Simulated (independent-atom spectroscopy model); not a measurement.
# DyCuGe: ion backscattering

Material: DyCuGe, density 8.877 g/cm³ (from a DFT-relaxed cell). Calculated for a thin film: kinematic factor at the mean atomic weight, Rutherford cross section in the laboratory frame with L'Ecuyer screening, area = atoms × cross section. Energy loss, isotope splitting and nuclear resonances are left out, resolution is ideal, and atoms about as light as the ion give no peak.

Conditions: 0.3 MeV ¹H ions, scattering angle 160°.

```
energy (keV)  assignment  relative intensity  kinematic factor  cross section (b/sr)
       282.1          Cu                19.9            0.9404                  12.7
       284.3          Ge                24.2            0.9476                  15.4
       292.9          Dy               100.0            0.9762                  63.8
```

Problem. How do the shares of the listed intensity compare with the atomic fractions?

Solution. Dy: 69.4 % of the intensity, 33.3 % of the atoms; Ge: 16.8 % of the intensity, 33.3 % of the atoms; Cu: 13.8 % of the intensity, 33.3 % of the atoms. The Rutherford cross section grows roughly as Z².
